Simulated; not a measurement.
How far is this Ta2Al3Sn from the hull?

Method: DFT PBE, scalar-relativistic, plane waves, PAW. All cells share a 420 eV cutoff and Γ-centred k meshes spaced at most about 0.3 Å⁻¹ (about 0.25 or finer for metals, 2π included). No spin polarisation.

The zero of energy is the elements' standard structures at the same level; no fitted shifts are applied. The references include grey tin.

Temperature and zero-point effects are left out. These runs have no spin–orbit coupling, which can matter for Ta.

The competitors are the elements and 4 reference phases of this chemical system (from databases or known types: Ta2Al, Ta3Sn, TaAl3, TaSn2), relaxed at the same level; other known phases may be missing.

The candidate was reached from: a relaxed cell, shaken at random and relaxed again.

```cif
data_structure
_symmetry_space_group_name_H-M 'Amm2'
_symmetry_Int_Tables_number 38
_cell_length_a 4.8294
_cell_length_b 8.8605
_cell_length_c 5.0156
_cell_angle_alpha 90.000
_cell_angle_beta 90.000
_cell_angle_gamma 90.000
_cell_volume 214.62
loop_
_atom_site_label
_atom_site_type_symbol
_atom_site_symmetry_multiplicity
_atom_site_Wyckoff_symbol
_atom_site_fract_x
_atom_site_fract_y
_atom_site_fract_z
_atom_site_occupancy
Ta1 Ta 4 d 0.00000 0.32997 0.16830 1
Al1 Al 4 e 0.50000 0.17312 0.00060 1
Al2 Al 2 a 0.00000 0.00000 0.15559 1
Sn1 Sn 2 b 0.50000 0.00000 0.50661 1
```

Question: Into what would it decompose?

Answer: Its formation energy is -0.076 eV/atom. The lowest competing mixture at this composition is this:

| phase | space group | source | share of atoms | ΔE_f (eV/atom) |
| --- | --- | --- | --- | --- |
| Sn | - | element | 0.1667 | 0.000 |
| TaAl3 | I4/mmm (No. 139) | COD | 0.5333 | -0.314 |
| Ta2Al | P4_2/mnm (No. 136) | Materials Project | 0.3000 | -0.249 |

The mixture lies at -0.242 eV/atom, and the candidate lies 166 meV/atom above it. The candidate matches no cell in the subsets of the Crystallography Open Database and the Materials Project at hand. It is metastable at best. Whether it is a true minimum wasn't tested by phonons.
